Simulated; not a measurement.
ScOF in space group P4/nmm (No. 129; Sc on 2c, O on 2b, F on 2a) at seven volumes, the unnamed program at the r²SCAN level (PAW), shape and atoms relaxed at each. One row is withheld.

```csv
V (Å³/atom),P (GPa),gap on the k-mesh (eV)
10.008,18.74,5.09
10.338,11.47,5.04
10.668,?,?
10.998,0.01,4.92
11.328,-4.50,4.87
11.657,-8.34,4.81
11.987,-11.62,4.75
```

Task: Fit the shown pressures and predict the withheld one.

Result: Third-order Birch–Murnaghan: P = (3/2)B₀(x^(7/2) − x^(5/2))[1 + (3/4)(B′ − 4)(x − 1)] with x = (V₀/V)^(2/3). Least squares on the six rows gives V₀ = 10.998 Å³/atom, B₀ = 162.2 GPa, B′ = 4.27. At V = 10.668, x = 1.0205 and P = 5.27 GPa. The run itself gave 5.28 GPa.

Task: Do the same for the gap.

Result: A parabola in y = ln(V/V₀) gives E_g = 4.92 + (-1.9)y + (-1)y² eV; at y = -0.0305 that is 4.98 eV. The run gave 4.98 eV.

The workflow started from a Materials Project entry (that database holds measured and hypothetical structures alike); the Crystallography Open Database copy checked does not list it. Whether it is the stable phase at ambient conditions was not checked. Symmetry was held in the r²SCAN relaxation; whether a distortion lowers the energy is not shown. The run is not spin-polarised.

Potentials: the later of the program's two PAW sets.
